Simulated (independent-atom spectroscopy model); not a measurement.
# Angle-resolved photoemission from 1.4 nm Nb₂O₅ on Si

Calculated: angle-resolved photoelectron peak ratio of a uniform film on a substrate, with effective attenuation lengths from TPP-2M inelastic mean free paths (nominal band gaps) corrected for elastic scattering by the single-scattering albedo, Dirac-Hartree-Slater cross sections, magic-angle geometry in the dipole approximation. Angles are from the surface normal. Film Nb₂O₅ (4.49 g/cm³) on Si (2.33 g/cm³), photon energy 1253.6 eV, peaks O 1s (film) and Si 2s (substrate).

Attenuation lengths: 1.33 nm for the film peak in the film, 1.89 nm for the substrate peak in the film and 2.33 nm in the substrate.

The ratio is R = R∞·[1 − exp(−d/(L_f cos θ))]/exp(−d/(L_s cos θ)), with L_f and L_s the first two lengths and R∞ = 1.921 the ratio of the bulk signals, which holds the third.

```tsv
emission angle (°)	film/substrate ratio
0	2.62
10	2.68
20	2.85
30	3.18
40	3.77
45	4.24
50	4.90
55	5.87
```
